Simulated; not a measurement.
GaAs (wurtzite), relaxed with PBEsol (plane waves, PAW): a = 3.988 Å, b = 3.988 Å, c = 6.573 Å, α = 90.00°, β = 90.00°, γ = 120.00°.

```
Property                         Value
-------------------------------  -----
gap (eV)                          0.43
ΔH_f (eV/atom)                   -0.31
B₀ by P(V) fit (GPa)              68.7
electron conductivity mass (mₑ)  0.029
```

Task: The same phase is relaxed and computed with PBE in the same code. What are the cell and these values now?

Result: a = 4.0496 Å, b = 4.0496 Å, c = 6.6723 Å, α = 90.00°, β = 90.00°, γ = 120.00°.

- gap (eV): 0.17
- ΔH_f (eV/atom): -0.34
- B₀ by P(V) fit (GPa): 60.0
- electron conductivity mass (mₑ): 0.014

Not the usual ambient phase: GaAs, wurtzite. All cells were relaxed under the symmetry of their starts (and spin orders); stability against distortions was not tested throughout. Scalar-relativistic: spin–orbit coupling is off unless named, which matters more the heavier the elements.

Potentials: the later of the program's two PAW sets.

The program is a plane-wave DFT code.

Formation energies count from the lowest solids of the elements computed at the same level, not from gases.
